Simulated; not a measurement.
A relaxed structure of TiSi$_{2}$. Space group Immm (No. 71). Level of theory: PBEsol (plane waves to 420 eV, PAW, scalar-relativistic).

```cif
data_Si2Ti
_chemical_formula_sum 'Ti1 Si2'
_space_group_name_H-M_alt 'P 1'
_space_group_IT_number 1
_cell_length_a 4.39902
_cell_length_b 4.39902
_cell_length_c 4.39902
_cell_angle_alpha 143.378
_cell_angle_beta 109.961
_cell_angle_gamma 81.722
loop_
_space_group_symop_operation_xyz
  'x, y, z'
loop_
_atom_site_label
_atom_site_type_symbol
_atom_site_fract_x
_atom_site_fract_y
_atom_site_fract_z
_atom_site_occupancy
Ti1 Ti 0.00000 0.00000 0.00000 1
Si1 Si 0.32644 0.82644 0.50000 1
Si2 Si 0.67356 0.17356 0.50000 1
```

| Property | Result |
|---|---|
| Volume per atom | 15.48 Å³ |
| Band gap | zero (metallic) |
| Density of states at the Fermi level | about 0.87 states/eV/atom (0.05 eV Fermi–Dirac broadening, 19×19×19 k-mesh) |
| Shortest distances | Si–Si 2.31 Å; Si–Ti 2.57 Å; Ti–Ti 2.76 Å |
| k-mesh | 19×19×19 |

Band energies at high-symmetry points (eV from the Fermi level; labels of this space group; no spin-orbit coupling), from −5 eV up to 2.1 eV:

| point | energies |
|---|---|
| Γ | -4.71 -4.58 -4.27 -0.95 -0.87 1.56 1.85 2.03 |
| X | -4.68 -0.67 0.45 2.03 |
| F2 | -2.94 -1.46 -0.71 -0.05 0.82 1.60 |
| Σ0 | -2.94 -1.46 -0.71 -0.05 0.82 1.60 |
| Y0 | -3.36 -0.65 0.48 1.98 |
| U0 | -3.36 -0.65 0.48 1.98 |
| R | -3.77 -2.09 -2.07 -2.06 -0.73 0.31 |
| W | -4.73 -4.34 -2.90 -0.84 0.54 0.98 |

No spin polarisation in the result. A magnetic state may lie lower.

The run could not lose the symmetry of its start.

The first start was generated by placing the elements on the sites of a structure type. Materials Project lists a structure of TiSi2 in the same space group, Immm (No. 71); the sites were not compared with it, nor with measured phases. Known forms of TiSi2 include space group No. 63, 70.
